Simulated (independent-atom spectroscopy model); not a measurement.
## Rb₂NiF₆: electron backscattering and penetration

Material: Rb₂NiF₆, density 3.767 g/cm³ (from a cell in the Crystallography Open Database). Monte Carlo simulation with 6000 electron tracks, free-atom Dirac elastic cross sections and the Joy-Luo stopping power; no straggling, secondaries or channelling.

Beam tilt 0° from the normal.

```
beam (keV)  backscatter coefficient  mean exit energy / beam energy  depth holding 99 % of tracks (nm)  median deposition depth (nm)  radius holding 90 % of exits (nm)
         5                     0.25                            0.67                                250                            84                                130
        15                     0.26                            0.66                               1500                           490                                880
        50                     0.26                            0.66                              11000                          3700                               6900
```

Run: 1.5 s of CPU time on 1 thread of Intel(R) Xeon(R) Processor @ 2.60GHz (shared host), peak memory 0.87 GiB.
